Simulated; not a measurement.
NaSnN:
```xyz
6
Lattice="3.3315 0.0000 0.0000 -1.6657 2.8852 0.0000 0.0000 0.0000 10.8810" Properties=species:S:1:pos:R:3 pbc="T T T"
Sn     0.0000     0.0000     0.0124
Sn     0.0000     0.0000     5.4529
Na     0.0000     1.9234     2.6594
Na     1.6657     0.9617     8.0999
N      1.6657     0.9617     1.0783
N      0.0000     1.9234     6.5188
```

Relaxed with r²SCAN. Special points in fractions of this cell's reciprocal vectors: Γ (0.000, 0.000, 0.000); M (0.500, 0.000, 0.000); K (0.333, 0.333, 0.000); A (0.000, 0.000, 0.500); L (0.500, 0.000, 0.500); H (0.333, 0.333, 0.500).

Question: List the band energies nearest the valence-band maximum at these points for r²SCAN with spin–orbit coupling (plane waves, PAW).

Answer: In eV from the valence-band maximum; about four levels below and three above (degenerate sets whole), none deeper than 8.9 eV; points with the same levels are listed once.

```csv
k,below,above
Γ,-0.84 -0.84 -0.29 -0.29,1.46 1.46 2.92 2.92
M,-0.74 -0.74 -0.56 -0.56,1.73 1.73 2.31 2.31
K,-0.46 -0.46 -0.02 -0.02,2.70 2.70 2.80 2.80
A,-0.84 -0.84 -0.84 -0.84,2.32 2.32 2.32 2.32
L,-0.69 -0.69 -0.69 -0.69,2.08 2.08 2.08 2.08
H,-0.26 -0.26 -0.25 -0.25,2.63 2.63 2.73 2.73
```

Space group P6_3mc. The workflow started from an entry of the Crystallography Open Database (COD, 220 K). Its standing as an ambient phase is unchecked. The cell was relaxed with r²SCAN under the symmetry of its start; its stability against distortions is not shown here.

Potentials: the later of the program's two PAW sets.
